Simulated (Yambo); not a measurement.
Yambo run on Cs₂Se (space group R-3m, No. 166, within 0.06 Å of Fm-3m). The wavefunctions are PBE (stringent potentials; pw.x of Quantum ESPRESSO, ONCV potentials, without SOC) ones on a 2×2×2 mesh (21 occupied bands); a = b = c = 5.853 Å, α = β = γ = 60.09°.

Yambo input:

```
rim_cut
gw0
dyson
el_el_corr
HF_and_locXC
ppa
em1d
RandQpts= 1000000
RandGvec= 1 Ry
EXXRLvcs= 104 Ry
VXCRLvcs= 416 Ry
Chimod= "HARTREE"
% BndsRnXp
 10 | 333 |
%
NGsBlkXp= 15 Ry
% LongDrXp
 1.0 | 1.0 | 1.0 |
%
PPAPntXp= 27.2114 eV
% GbndRnge
 1 | 333 |
%
GTermKind= "BG"
DysSolver= "n"
ExtendOut
% QPkrange
 1 | 1 | 21 | 22 |
 3 | 3 | 21 | 21 |
%
```

k points by index: 1 = Γ, 3 = F.

The o-*.qp file then holds:

```
#    K-point    Band    Eo [eV]    E [eV]    E-Eo [eV]    Vxc [eV]    Vnlxc [eV]    Sc|Eo [eV]    Sc|E [eV]    dSc/dw|Eo [eV]    Re(Z)    Im(Z)
#
    1    21    -0.621024    -1.807743    -1.186719    -11.53590    -14.40254    1.376138    1.679915    -6.964878    0.796204    -0.001489
    1    22    1.913095    1.961983    0.048888    -5.934588    -2.735491    -3.141553    -3.150209    -4.805768    0.849898    -0.001254
    3    21    0.000000    -1.131042    -1.131042    -12.69613    -15.50925    1.391489    1.682084    -6.990571    0.795606    -0.001572
```
(The two width columns are left out.) Convergence of these settings isn't established.

Geometry relaxed with PBEsol.

The structure is a Materials Project entry; no match was found in the copy of COD used, and its stability was not checked.
